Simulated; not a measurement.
TlCl (CsCl type, Pm-3m) under volume change, plane-wave PAW LDA, scaled uniformly.

```
V (Å³/atom)  E − E(relaxed) (meV/atom)     P (GPa)  gap on the k-mesh (eV)
-----------  -------------------------  ----------  ----------------------
22.938                            29.0        4.50                    1.28
23.694                            12.0        2.72                    1.38
24.450                             2.8        1.23                    1.48
25.206                             0.0        0.00                    1.57
25.962                      (withheld)  (withheld)              (withheld)
26.718                             9.5       -1.89                    1.73
27.475                      (withheld)  (withheld)              (withheld)
```

### Question
What belongs in the gaps?

### Answer

- 25.962, E − E(relaxed) (meV/atom): 2.5
- 25.962, P (GPa): -1.04
- 25.962, gap on the k-mesh (eV): 1.65
- 27.475, E − E(relaxed) (meV/atom): 20.2
- 27.475, P (GPa): -2.61
- 27.475, gap on the k-mesh (eV): 1.80

### Question
What does a third-order Birch–Murnaghan fit give for V₀, B₀ and B′?

### Answer
V₀ = 25.20 Å³/atom, B₀ = 37.6 GPa, B′ = 5.1.

### Question
How does the gap respond to pressure near equilibrium?

### Answer
dE_g/d ln V ≈ 2.9 eV, so dE_g/dP = −(dE_g/d ln V)/B₀ ≈ -77 meV/GPa (for the gap sampled on this mesh).

The cell was relaxed with LDA under the symmetry of its start; phonons on a q-mesh show no instability. The volume moved by -15 % from the start of the relaxation. That start was the filed cell; LDA tends to make cells too small, so at least part of this shrinkage comes from the functional. Spin–orbit coupling is left out wherever it is not named.

Potentials: the later of the program's two PAW sets.
